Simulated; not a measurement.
Ti6O in space group P-31c (No. 163; Ti on 12i, O on 2d), PBE in a plane-wave PAW code, all energies at zero smearing, with the estimated change up to a 700 eV cutoff added, with one set of potentials and settings (totals compare only within such a set). Cell of 14 atoms (12 Ti, 2 O): -31137.454 eV.

| element | reference phase | E (eV/atom) |
|---|---|---|
| Ti | P6/mmm, 3 atoms in the cell | -2499.6739 |
| O | C2/m, 4 atoms in the cell, spin-polarised | -565.0000 |

Formation energy per atom, worked out: (-31137.454 − 12×(-2499.6739) − 2×(-565.0000))/14 = -0.812 eV/atom (-78 kJ per mol of atoms), at 0 K, without zero-point energy or fitted corrections.

The first step of the workflow began from a Materials Project structure, measured or hypothetical; the Crystallography Open Database files this formula in space group No. 163, but the cells were not matched. Its standing as an ambient phase is unchecked. Symmetry was held in the PBE relaxation; whether a distortion lowers the energy is not shown. The run is not spin-polarised. The references are the lowest solids computed at this level, not always the standard phases (solids in place of the gases).

Potentials: the later of the program's two PAW sets.
